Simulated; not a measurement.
# rocksalt-structured CoP

Method: PBE, scalar-relativistic; collinear spin; PAW, 420 eV, Γ-centred 12×12×12 mesh, 0.05 eV Gaussian smearing; PAW files: the program's generated set soft_2.

```
Co P
1.0
     0.00000    2.31001    2.31001
     2.31001    0.00000    2.31001
     2.31001    2.31001    0.00000
Co P
1 1
Direct
  0.50000 0.50000 0.50000
  0.00000 0.00000 0.00000
```

The start was a prototype's sites filled with these elements. The Crystallography Open Database lists the compound in space group Pnma, so this is a trial structure.

Magnetic state: non-magnetic, site spin moments none.

Cell and atoms are those of this level's equilibrium.

The cell has space group Fm-3m (read at 0.01 Å). In it the stress is 0.00, 0.00, 0.00, 0.00, 0.00, 0.00 GPa and the largest force component 0.000 eV/Å. Each change below starts from this cell, without further relaxation. Stress is in GPa, positive in compression, in the order xx, yy, zz, yz, xz, xy; energies are counted from the cell above and are free energies with the smearing's entropy, which match forces and stress in a metal.

Task: What happens when atom 2 (P) is moved by 0.05 Å along x?

Result: The energy changes by -0.4 meV per cell, and the force on it along the shift is 0.0112 eV/Å (−F/u = -0.22 eV/Å²). Stress: 0.82, -0.10, -0.10, 0.00, 0.00, 0.00.
```tsv
atom	Fx (eV/Å)	Fy	Fz
Co1	-0.011	0.000	0.000
P2	0.011	0.000	0.000
```

Task: What stress follows from an engineering strain of 1 % in xy, atoms carried along?

Result: -0.01, -0.01, 0.04, 0.00, 0.00, -0.22 GPa; the energy changes by 0.2 meV per cell.
The change of the stress over the strain gives a clamped-atom stiffness of about 22 GPa for this component.

Task: What stress follows from an engineering strain of 2 % in yy, atoms carried along?

Result: -1.75, -5.96, -1.75, 0.00, 0.00, 0.00 GPa; the energy changes by 9.6 meV per cell.
The change of the stress over the strain gives a clamped-atom stiffness of about 298 GPa for this component, a secant value that lies under the elastic constant in tension and over it in compression, by several per cent for each per cent of strain.

Task: All atoms and the cell are disturbed at random:
```xyz
2
Lattice="0.0144 2.3398 2.3340 2.3556 -0.0082 2.3566 2.2920 2.2988 0.0554" Properties=species:S:1:pos:R:3 pbc="T T T"
Co    2.3251    2.3147    2.3502
P     0.0059    0.0005    0.0227
```
Give the energy change, the stress and the forces.

Result: 3.8 meV per cell; stress -1.85, -2.30, -1.16, -0.39, -0.51, 0.40 GPa.
```tsv
atom	Fx (eV/Å)	Fy	Fz
Co1	-0.017	-0.004	-0.028
P2	0.017	0.004	0.028
```

Task: All atoms and the cell are disturbed at random:
```xyz
2
Lattice="0.0062 2.2738 2.3102 2.3331 -0.0455 2.3619 2.2965 2.2888 -0.0088" Properties=species:S:1:pos:R:3 pbc="T T T"
Co    2.2687    2.2595    2.3486
P     0.0493   -0.0010   -0.0170
```
Give the energy change, the stress and the forces.

Result: 4.8 meV per cell; stress 1.97, -0.79, -3.87, 0.39, -0.36, -0.02 GPa.
```tsv
atom	Fx (eV/Å)	Fy	Fz
Co1	0.053	0.000	0.042
P2	-0.053	0.000	-0.042
```

1 move too small to change the energy by 0.15 meV is left out.

Run times: 6 timed runs behind this (inputs of 2 atoms) took 8 to 73 s of wall time each (median 14 s), on 2 threads of Arm Neoverse V1. Launch command: `dft run input.yaml --threads 2 --pin off --max-ram 2662MiB --backend cpu --events-out ev --progress --plain --runs-dir out`. The hosts were shared, and the program was a development build.
